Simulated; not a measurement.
The relaxed structure here is a generated cell of AlP: the first start was made by placing the elements on the sites of a structure type, and the end was not matched to a known phase here, so it may be hypothetical. Known forms of AlP include space group No. 216.

One stationary structure of AlP. Space group P6₃/mmc (No. 194). Level of theory: PBEsol (plane waves to 420 eV, PAW, scalar-relativistic).

Space group P6₃/mmc (No. 194); a = 4.065 Å, b = 4.065 Å, c = 5.428 Å, α = 90.00°, β = 90.00°, γ = 120.00°

```tsv
atom	site	symmetry	x	y	z
Al	2c	-6m2	0.3333	0.6667	0.2500
P	2d	-6m2	0.6667	0.3333	0.2500
```

```yaml
volume_per_atom: 19.42 Å³
band_gap: no gap (metallic)
Density of states at the Fermi level: about 0.11 states/eV/atom (0.05 eV Fermi–Dirac broadening, 13×13×9 k-mesh)
shortest_distances: Al–P 2.35 Å; Al–Al 3.59 Å; P–P 3.59 Å
k-mesh: 13×13×9
```

Band energies at high-symmetry points (eV from the Fermi level; labels of this space group; no spin-orbit coupling), from −5 eV up to 0.9 eV:

```tsv
point	energies
Γ	-2.83 -2.83 -1.10 -1.10 -0.77 0.73
M	-4.85 -4.08 -3.93 -2.50 -1.61 -0.23
K	-3.26 -3.26 -2.76
A	-2.74 -2.74 -2.07 -2.07 -2.07 -2.07
L	-3.03 -3.03 -1.16 -1.16
H	-4.46 -4.46 -0.34 -0.34
```

No spin polarisation in the result.

The run could not lose the symmetry of its start, so the end can be a saddle point.

All atoms sit on sites fixed by symmetry, so only the cell could relax.
